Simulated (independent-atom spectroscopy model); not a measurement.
Angle-resolved photoemission from 7.5 nm AlAs on Si

Calculated: angle-resolved photoelectron peak ratio of a uniform film on a substrate, with effective attenuation lengths from TPP-2M inelastic mean free paths (nominal band gaps) corrected for elastic scattering by the single-scattering albedo, Dirac-Hartree-Slater cross sections, magic-angle geometry in the dipole approximation. Angles are from the surface normal. Film AlAs (3.43 g/cm³) on Si (2.33 g/cm³), photon energy 1253.6 eV, peaks As 3p3/2 (film) and Si 2s (substrate).

Attenuation lengths: 2.26 nm for the film peak in the film, 2.24 nm for the substrate peak in the film and 2.33 nm in the substrate.

The ratio is R = R∞·[1 − exp(−d/(L_f cos θ))]/exp(−d/(L_s cos θ)), with L_f and L_s the first two lengths and R∞ = 1.100 the ratio of the bulk signals, which holds the third.

| emission angle (°) | film/substrate ratio |
| --- | --- |
| 0 | 30.1 |
| 10 | 31.7 |
| 20 | 37.5 |
| 30 | 51.2 |
| 40 | 85.5 |
| 45 | 123 |
| 50 | 199 |
